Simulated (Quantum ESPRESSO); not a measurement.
```
CELL_PARAMETERS angstrom
      4.42697     0.00000     0.00000
      0.00000     4.42697     0.00000
      0.00000     0.00000     4.56112
ATOMIC_POSITIONS crystal
  Al 0.00000 0.00000 0.00000
  Ga 0.50000 0.50000 0.00000
  Ga 0.00000 0.50000 0.50000
  Ga 0.50000 0.00000 0.50000
  N  0.75573 0.75573 0.24456
  N  0.75573 0.24427 0.75544
  N  0.24427 0.24427 0.24456
  N  0.24427 0.75573 0.75544
```
The cell was made here from a computed Materials Project entry: strained by +2 % along the cube axis and by -1 % across it, atoms relaxed (PBE without dispersion, pw.x of a modified build of Quantum ESPRESSO, symmetry kept). The parent is AlGa3N4 in P-43m; whether this form has been observed was not checked. Stability against distortions was not tested.

A lattice sum over point charges, one formal value an element (Al +3, Ga +3, N -3), with no Sternheimer factor, costs far less than a self-consistent run. Taken along the main axis of each site's self-consistent tensor, it gives:

```
site                  V along that axis, point charges (a.u.)
--------------------  ---------------------------------------
Al (atom 1)                                            -0.009
Ga1 (atom 2)                                            0.010
N (atoms 5, 6, 7, 8)                                    0.016
```

### Question
How do the values of a PBE PAW density (pw.x of Quantum ESPRESSO, JTH datasets) with the all-electron reconstruction of Petrilli and co-workers compare?

### Answer
```csv
site,"Vzz, PAW (a.u.)",PAW over point charges
Al,-0.036,4.1
Ga1,0.022,2.3
N,-0.177,-11
```
Along that axis the sign differs on N.  Cores are frozen. Against all-electron runs on small test molecules, this scheme's |Vzz| missed by −7 % on Al, −8 % on Ga, under 1 % on N.
